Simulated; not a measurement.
Data:

AlAs:
```
AlAs
1.0
    4.00387     0.00000     0.00000
   -2.00194     3.46746     0.00000
    0.00000     0.00000     6.57922
Al As
2 2
Direct
  0.33333   0.66667   0.00073
  0.66667   0.33333   0.50073
  0.33333   0.66667   0.37527
  0.66667   0.33333   0.87527
```

This is the PBEsol-relaxed structure. x, y and z are the axes in which the lattice vectors are written.

Question: All from PBEsol (plane waves, PAW), unless another level is named. Give the formation energy from the elements (no fitted shifts).

Answer: -0.43 eV/atom.

Question: What about the electron effective mass?

Answer: 0.19, 0.22, 3.1 mₑ (principal values).

Question: And the hole effective mass, band 1 of 2 at the edge?

Answer: 1.4 along x, 1.1 along z (mₑ).

Question: Next, the gap with spin–orbit coupling?

Answer: 1.52 eV.

Question: Give the conduction-band minimum.

Answer: on the L–M line, 26 % of the way from L (6 equivalent valleys).

Question: Next, the weight of the valence-edge state by species (Voronoi cells)?

Answer: As 77 %, Al 23 %.

Space group P6_3mc (wurtzite). The workflow started from a Materials Project entry (that database holds measured and hypothetical structures alike); the Crystallography Open Database copy checked does not list it. It is not the phase usual at ambient conditions (space group No. 216). The cell was relaxed with PBEsol under the symmetry of its start; whether a distortion lowers the energy is not shown. The references are the lowest solids computed at this level, not always the standard phases. Scalar-relativistic: spin–orbit coupling is off unless named, which matters more the heavier the elements.

Potentials: the later of the program's two PAW sets.
